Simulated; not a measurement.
A starting guess for NbAu$_{2}$:

```yaml
crystal:
  lattice:
    - [4.63000, 0.00000, 0.00000]
    - [-2.31500, 4.00970, 0.00000]
    - [0.00000, 0.00000, 2.73000]
  atoms:
    - { symbol: Au, position: [0.33333, 0.66667, 0.50000] }
    - { symbol: Au, position: [0.66667, 0.33333, 0.50000] }
    - { symbol: Nb, position: [0.00000, 0.00000, 0.00000] }
```

Q: What pressure does plane-wave PAW r²SCAN find here?

A: 3.8 GPa.

Q: Cell and atoms are relaxed under the start's symmetry. What changes?

A: The volume grows by 1.9 % and the energy changes by -4 meV/atom; space group P6/mmm. Structure at the end of this first relaxation, on a coarse k-mesh:
```yaml
crystal:
  lattice:
    - [4.66094, 0.00000, 0.00000]
    - [-2.33047, 4.03649, 0.00000]
    - [0.00000, 0.00000, 2.74379]
  atoms:
    - { symbol: Au, position: [0.33333, 0.66667, 0.50000] }
    - { symbol: Au, position: [0.66667, 0.33333, 0.50000] }
    - { symbol: Nb, position: [0.00000, 0.00000, 0.00000] }
```

The workflow started from an entry of the Crystallography Open Database (COD). Its standing as an ambient phase is unchecked. The r²SCAN relaxation kept the symmetry of its start; its stability against distortions is not shown here. No spin polarisation was allowed. Scalar-relativistic: spin–orbit coupling is off unless named, which matters more the heavier the elements.

Potentials: the later of the program's two PAW sets.
